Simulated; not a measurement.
With PBE (plane waves, PAW), Ca3AsN in the anti-perovskite structure (Pm-3m) relaxes to a = 4.763 Å. As has 12 nearest neighbours from 3.37 Å (cuboctahedral); N has 6 nearest neighbours from 2.38 Å (octahedral). Against the elements it lies at -1.08 eV/atom, with no fitted shifts.

It is gapped at this level: 0.73 eV (direct). The valence maximum lies at Γ and the conduction minimum at Γ.

The bulk modulus is 60.6 GPa.

The first step of the workflow began from a Materials Project structure, measured or hypothetical; the Crystallography Open Database copy checked does not list it. COD files the formula under space group No. 62. Its standing as an ambient phase is unchecked. The cell was relaxed with PBE under the symmetry of its start; its stability against distortions is not shown here. The references are the lowest solids computed at this level, not always the standard phases (solids in place of the gases). Spin–orbit coupling is left out wherever it is not named.

Potentials: the later of the program's two PAW sets.
